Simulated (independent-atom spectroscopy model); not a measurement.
## X-ray reflectivity of Be / Au / Cu / SiO₂

Model calculation of the specular X-ray reflectivity by Parratt recursion with Névot-Croce roughness and Henke factors; no beam divergence or background; θ is the grazing angle of incidence, not 2θ. Photon energy 8047.8 eV; layers from the top.

```
layer  density (g/cm³)  thickness (nm)  roughness of its top (nm)
   Be             1.71            28.4                       0.11
   Au            19.06            3.39                        0.4
   Cu             8.24             7.3                       0.41
 SiO₂              2.2       substrate                       0.62
```

```tsv
θ (°)	log₁₀ R
0.08	0.00
0.11	0.00
0.14	0.00
0.17	0.00
0.2	-0.01
0.23	-0.06
0.26	-0.04
0.29	-0.05
0.32	-0.10
0.35	-0.12
0.38	-0.14
0.41	-0.20
0.44	-0.32
0.47	-0.45
0.5	-0.57
0.53	-0.72
0.56	-0.88
0.59	-0.98
0.62	-0.95
0.65	-0.90
0.68	-0.92
0.71	-1.02
0.74	-1.11
0.77	-1.15
0.8	-1.23
0.83	-1.39
0.86	-1.60
0.89	-1.74
0.92	-1.80
0.95	-1.87
0.98	-1.99
1.01	-2.12
1.04	-2.15
1.07	-2.11
1.1	-2.13
1.13	-2.27
1.16	-2.48
1.19	-2.59
1.22	-2.65
1.25	-2.85
1.28	-3.27
1.31	-3.89
1.34	-4.23
1.37	-3.98
1.4	-3.62
1.43	-3.46
1.46	-3.54
1.49	-3.73
1.52	-3.66
1.55	-3.51
1.58	-3.51
1.61	-3.67
1.64	-3.90
1.67	-3.89
1.7	-3.64
1.73	-3.46
1.76	-3.44
1.79	-3.54
1.82	-3.55
1.85	-3.42
```

The reflectivity stays below one half from 0.44° on. Away from its ends the grid shows 6 minima deeper than 0.02 in log₁₀ R, and log₁₀ R is -3.4 at 1.85°. Above the critical angle this step would barely resolve the fastest fringes.
